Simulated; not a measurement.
Zn2InGaO5 in space group P6_3/mmc (No. 194; Pearson symbol hP18) at seven volumes, plane-wave PAW r²SCAN, shape and atoms relaxed at each. One row is withheld.

| V (Å³/atom) | P (GPa) | gap on the k-mesh (eV) |
|---|---|---|
| 10.665 | 20.07 | 2.15 |
| 11.017 | 12.25 | 2.03 |
| 11.369 | 5.62 | 1.93 |
| 11.720 | 0.00 | 1.82 |
| 12.072 | -4.78 | 1.72 |
| 12.424 | -8.82 | 1.63 |
| 12.775 | ? | ? |

Question: Fit the shown pressures and predict the withheld one.

Answer: Third-order Birch–Murnaghan: P = (3/2)B₀(x^(7/2) − x^(5/2))[1 + (3/4)(B′ − 4)(x − 1)] with x = (V₀/V)^(2/3). Least squares on the six rows gives V₀ = 11.720 Å³/atom, B₀ = 172.3 GPa, B′ = 4.45. At V = 12.775, x = 0.9442 and P = -12.27 GPa. The run itself gave -12.25 GPa.

Question: Do the same for the gap.

Answer: A parabola in y = ln(V/V₀) gives E_g = 1.82 + (-3.4)y + (1)y² eV; at y = 0.0862 that is 1.54 eV. The run gave 1.53 eV.

The first step of the workflow began from a Materials Project structure, measured or hypothetical; the Crystallography Open Database copy checked does not list it. Its standing as an ambient phase is unchecked. The r²SCAN relaxation kept the symmetry of its start; whether a distortion lowers the energy is not shown. Spin–orbit coupling is left out wherever it is not named.

Potentials: the later of the program's two PAW sets.
